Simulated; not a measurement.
ZnIn2O4 in space group I-4 (No. 82; In on 2b, In on 2d, Zn on 2a, O on 8g) at seven volumes, PBEsol (plane waves, PAW), shape and atoms relaxed at each. One row is withheld.

```csv
V (Å³/atom),P (GPa),gap on the k-mesh (eV)
14.375,6.43,0.76
14.849,4.14,0.80
15.323,2.01,0.82
15.797,0.00,0.83
16.271,?,?
16.745,-3.72,0.79
17.219,-5.41,0.75
```

Q: Fit the shown pressures and predict the withheld one.

A: P = (3/2)B₀(x^(7/2) − x^(5/2))[1 + (3/4)(B′ − 4)(x − 1)] with x = (V₀/V)^(2/3). Least squares on the six rows gives V₀ = 15.792 Å³/atom, B₀ = 66.0 GPa, B′ = 1.05. At V = 16.271, x = 0.9803 and P = -1.94 GPa. The run itself gave -1.92 GPa.

Q: Do the same for the gap.

A: A parabola in y = ln(V/V₀) gives E_g = 0.83 + (-0.1)y + (-9)y² eV; at y = 0.0299 that is 0.82 eV. The run gave 0.81 eV.

The cell is a constructed one: a structure type filled with these elements; neither database checked (COD, Materials Project) lists it. Its standing as an ambient phase is unchecked. The PBEsol relaxation kept the symmetry of its start; of distortions, only those at the zone centre were tested. Spin–orbit coupling is left out wherever it is not named.

Potentials: the earlier of the program's two PAW sets. The files were generated under PBE; for other functionals the program regenerates the frozen cores, and for LDA and PBEsol the local potential too.
